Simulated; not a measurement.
Nb3Au (A15, Cr3Si type)

```
Nb3Au
1.0
    5.13905     0.00000     0.00000
    0.00000     5.13905     0.00000
    0.00000     0.00000     5.13905
Nb Au
6 2
Direct
  0.50000   0.25000   0.00000
  0.50000   0.75000   0.00000
  0.25000   0.00000   0.50000
  0.75000   0.00000   0.50000
  0.00000   0.50000   0.25000
  0.00000   0.50000   0.75000
  0.50000   0.50000   0.50000
  0.00000   0.00000   0.00000
```

The slice is a {210} plane (indices of the conventional cell) through the point (0.250, 0.000, 0.500) (fractional), spanned by u = [100] and v = [021] in vectors of this cell: u (5.14 Å) and v (11.49 Å, at 90° to u). It covers one period; positions are fractions (u, v).

These are LDA (plane waves to 420 eV, PAW, scalar-relativistic) values and carry that method's errors. k mesh 9×9×9. These are valence fields of a PAW run, semicore shells included where kept as valence: close to a nucleus they are smooth pseudo fields. Nb3Au is run without spin polarisation. Nb3Au was relaxed with its symmetry unable to fall. Spin-orbit coupling is left out, though Au is heavy.

**Question.** Predict the map of the valence electron density on the slice.

**Answer.** 
```
|##**--..::++####++::..--**|
|==--..    ::====::..  ..--|
|                          |
|      ....                |
|    ..::..      ..--==--  |
|    ..::....  ..==####**::|
|    ......    ..++######--|
|              ..==####**::|
|    ......      ..--==--  |
|  ..--++==::        ..    |
|  ..++****--      ......  |
|  ..==**++--  ..::==++--..|
|..  ::----..  ::++%%%%##--|
|..  ..::..    ::**@@@@%%==|
|..  ::----..  ::++%%%%##--|
|  ..==**++--  ..::==++--..|
|  ..++****--      ......  |
|  ..--++==::        ..    |
|    ......      ..--==--  |
|              ..==####**::|
|    ......    ..++######--|
|    ..::....  ..==####**::|
|    ..::..      ..--==--  |
|      ....                |
|                          |
|==--..    ::====::..  ..--|
|##**--..::++####++::..--**|
|####++::--**####**--::++##|
```
Scale: ten equal steps from -0.71 (start of ' ') to 1.17 (end of '@'), in the order ' .:-=+*#%@'. Values: log₁₀ of the valence density in e/Å³. The map has 13 points along u (two characters each, u = 0 at the left) and 28 along v (v = 0 in the bottom row). The scale is logarithmic, as a density can span decades between atoms and voids.
